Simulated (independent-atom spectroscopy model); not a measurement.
**X-ray reflectivity of Ga₂O₃ / Be / La / Ti / Si**

Simulated: specular X-ray reflectivity by Parratt recursion with Névot-Croce roughness and Henke factors; no beam divergence or background; θ is the grazing angle of incidence, not 2θ. Photon energy 8047.8 eV; layers from the top.

```tsv
layer	density (g/cm³)	thickness (nm)	roughness of its top (nm)
Ga₂O₃	5.64	44.6	0.65
Be	1.74	14.3	0.38
La	5.72	21	0.36
Ti	4.24	8.44	0.96
Si	2.33	substrate	0.53
```

(θ (°), log₁₀ R): (0.060, 0.00), (0.070, 0.00), (0.080, 0.00), (0.090, -0.01), (0.100, -0.01), (0.110, -0.01), (0.120, -0.01), (0.130, -0.01), (0.140, -0.01), (0.150, -0.01), (0.160, -0.01), (0.170, -0.01), (0.180, -0.01), (0.190, -0.01), (0.200, -0.01), (0.210, -0.02), (0.220, -0.02), (0.230, -0.02), (0.240, -0.02), (0.250, -0.02), (0.260, -0.02), (0.270, -0.03), (0.280, -0.03), (0.290, -0.04), (0.300, -0.04), (0.310, -0.06), (0.320, -0.09), (0.330, -0.26), (0.340, -0.72), (0.350, -0.52), (0.360, -0.74), (0.370, -0.95), (0.380, -1.10), (0.390, -1.40), (0.400, -1.19), (0.410, -0.97), (0.420, -0.98), (0.430, -1.18), (0.440, -1.71), (0.450, -3.05), (0.460, -1.44), (0.470, -1.05), (0.480, -0.99), (0.490, -1.17), (0.500, -1.69), (0.510, -3.21), (0.520, -2.01), (0.530, -1.60), (0.540, -1.45), (0.550, -1.42), (0.560, -1.53), (0.570, -1.89), (0.580, -2.99), (0.590, -2.53), (0.600, -1.93), (0.610, -1.83), (0.620, -1.99), (0.630, -2.31), (0.640, -2.39), (0.650, -2.27)

The reflectivity stays below one half from 0.34° on. Away from its ends the grid shows 6 minima deeper than 0.02 in log₁₀ R, and log₁₀ R is -2.3 at 0.65°.
